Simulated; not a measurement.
An input:

Input:
```yaml
crystal:
  lattice:
    - [-3.2105486138, 3.2105486138, 2.5737111558]
    - [3.2105486138, -3.2105486138, 2.5737111558]
    - [3.2105486138, 3.2105486138, -2.5737111558]
  atoms:
    - { symbol: Zr, position: [0.1631162316, 0.6631162316, 0.8262324631] }
    - { symbol: Zr, position: [0.8368837684, 0.3368837684, 0.1737675369] }
    - { symbol: Zr, position: [0.6631162316, 0.8368837684, 0.5] }
    - { symbol: Zr, position: [0.3368837684, 0.1631162316, 0.5] }
    - { symbol: Ni, position: [0.75, 0.75, 0.0] }
    - { symbol: Ni, position: [0.25, 0.25, 0.0] }
kpoints:
  mp_grid: { grid: [10, 10, 10] }
  band_path:
    path:
      - [[0.0, 0.0, 0.0], [0.0, 0.0, 0.5], [-0.5, 0.5, 0.5], [0.0, 0.0, 0.0], [0.410657542, 0.410657542, -0.410657542]]  # Γ-X-M-Γ-Z
      - [[-0.410657542, 0.589342458, 0.410657542], [-0.5, 0.5, 0.5]]  # Z_0-M
      - [[0.0, 0.0, 0.5], [0.25, 0.25, 0.25], [0.0, 0.5, 0.0], [0.0, 0.0, 0.0]]  # X-P-N-Γ
    npoints: 14
basis: { xc_grid: 2 }
hamiltonian:
  xc: pbesol
  pseudopotentials: { kind: paw }
scf:
  n_extra_bands: 12
  convergence: { dr2_threshold: 0.0000000001 }
  occupations: { method: gaussian, width: 0.1 }
checkpoint: { write: metal.run }
output:
  forces: true
  stress: true
  eigenvalues: true
  cutoff_correction: 700 eV
  dos:
    e_range: [-15.0, 12.0]
    de: 0.05
    nscf_kmesh: { grid: [16, 16, 16] }
    projected: { site_lists: { cell: [Ni, Zr] } }
```

Problem. How many symmetry operations and irreducible k-points will the run report?

Solution. 16 operations, 102 of 1000 k-points.

Problem. With a cutoff of 420 eV, how many plane waves at Γ?

Solution. 2105.

It took roughly 100 core-seconds on shared server cores.

Space group I4/mcm. The first step of the workflow began from a Materials Project structure, measured or hypothetical; the Crystallography Open Database files this formula in space group No. 140, but the cells were not matched. Whether it is the stable phase at ambient conditions was not checked. The cell was relaxed with PBEsol under the symmetry of its start; of distortions, only those at the zone centre were tested. The run is not spin-polarised.

Potentials: the later of the program's two PAW sets.

The program is a plane-wave DFT code.
